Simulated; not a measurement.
## Formation energy of CdI2-type PaSb2

The computed numbers are results of PBEsol, scalar-relativistic (collinear spin) in a plane-wave PAW code at 420 eV, 8×8×6 k-mesh, Gaussian smearing of 0.05 eV; PAW files: the program's generated set soft_2.

The cell came from substitution into a structure type; whether the compound takes it is for experiment to say.

Symmetry: P-3m1, No. 164, trigonal system. Conventional cell: a = 4.335 Å, b = 4.335 Å, c = 5.849 Å, α = 90.00°, β = 90.00°, γ = 120.00°. Pa (site symmetry -3m) has 6 Sb at 3.01 Å as nearest neighbours. Sb (site symmetry 3m) is surrounded by 3 Pa at 3.01 Å. (Neighbours are counted to 15 % beyond the shortest distance.)

The elements were computed in their standard states with the same datasets, cutoff and functional (metals past bismuth relaxed, though not below 94.5 % of their measured volumes, the rest of the way estimated from pressure and bulk modulus). Total energies depend on the potentials used, so only differences within one code and one set of settings carry meaning.

Energy of the relaxed cell (3 atoms, smearing extrapolated to zero): -26282.564 eV. Elements, in eV/atom: Pa -13466.883, Sb -6408.086.

Problem. What is the formation energy?

Solution. [-26282.564 − (1 × -13466.883 + 2 × -6408.086)] / 3 = 0.16 eV/atom, or 16 kJ per mole of atoms.

The value is for 0 K, without zero-point energy. A positive value means that this structure is unstable even against the elements at this level.

With 43 valence electrons in the calculation's cell and no magnetic order, the bands, two electrons each, can't all be full or empty: band theory demands a metal. (Only strong correlation, outside this picture, could make a Mott insulator of it.)

For elements this heavy, spin–orbit coupling would shift levels and gaps; it isn't included here. The starting moments died out; a magnetic state reached from other starts isn't excluded.

A run of the calculation behind this (3 atoms in its input, 3 SCF iterations) took 17 s of wall time on 4 threads of Arm Neoverse V2, with a peak memory of 0.82 GiB. Launch command: `dft run input.yaml --threads 4 --pin off --max-ram 4096MiB --backend cpu --events-out ev --progress --plain --runs-dir out`. The host was shared, and the program was a development build.
